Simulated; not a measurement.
A starting guess for C:

```yaml
crystal:
  lattice:
    - [3.79000, 0.00000, 0.00000]
    - [0.00000, 3.79000, 0.00000]
    - [0.00000, 0.00000, 4.66100]
  atoms:
    - { symbol: C, position: [0.84942, 0.34942, 0.36595] }
    - { symbol: C, position: [0.15058, 0.65058, 0.36595] }
    - { symbol: C, position: [0.15058, 0.34942, 0.86595] }
    - { symbol: C, position: [0.84942, 0.65058, 0.86595] }
    - { symbol: C, position: [0.65058, 0.84942, 0.63405] }
    - { symbol: C, position: [0.34942, 0.15058, 0.63405] }
    - { symbol: C, position: [0.34942, 0.84942, 0.13405] }
    - { symbol: C, position: [0.65058, 0.15058, 0.13405] }
    - { symbol: C, position: [0.00000, 0.00000, 0.50000] }
    - { symbol: C, position: [0.50000, 0.50000, 0.00000] }
    - { symbol: C, position: [0.50000, 0.50000, 0.50000] }
    - { symbol: C, position: [0.00000, 0.00000, 0.00000] }
```

What pressure and largest force component does plane-wave PAW PBE find here?

20.5 GPa and 0.42 eV/Å.

Cell and atoms are relaxed under the start's symmetry. What changes?

The volume grows by 6.8 % and the energy changes by -1220 meV/atom; space group P4_2/ncm. Structure at the end of this first relaxation, on a coarse k-mesh:
```yaml
crystal:
  lattice:
    - [3.42700, 0.00000, 0.00000]
    - [0.00000, 3.42700, 0.00000]
    - [0.00000, 0.00000, 6.08746]
  atoms:
    - { symbol: C, position: [0.83178, 0.33178, 0.35976] }
    - { symbol: C, position: [0.16822, 0.66822, 0.35976] }
    - { symbol: C, position: [0.16822, 0.33178, 0.85976] }
    - { symbol: C, position: [0.83178, 0.66822, 0.85976] }
    - { symbol: C, position: [0.66822, 0.83178, 0.64024] }
    - { symbol: C, position: [0.33178, 0.16822, 0.64024] }
    - { symbol: C, position: [0.33178, 0.83178, 0.14024] }
    - { symbol: C, position: [0.66822, 0.16822, 0.14024] }
    - { symbol: C, position: [0.00000, 0.00000, 0.50000] }
    - { symbol: C, position: [0.50000, 0.50000, 0.00000] }
    - { symbol: C, position: [0.50000, 0.50000, 0.50000] }
    - { symbol: C, position: [0.00000, 0.00000, 0.00000] }
```

The start of the workflow was typed in or built on a structure type; neither database checked (COD, Materials Project) lists it. It is not the phase usual at ambient conditions (space group No. 194, 227). The PBE relaxation kept the symmetry of its start; whether a distortion lowers the energy is not shown.

Potentials: the later of the program's two PAW sets.
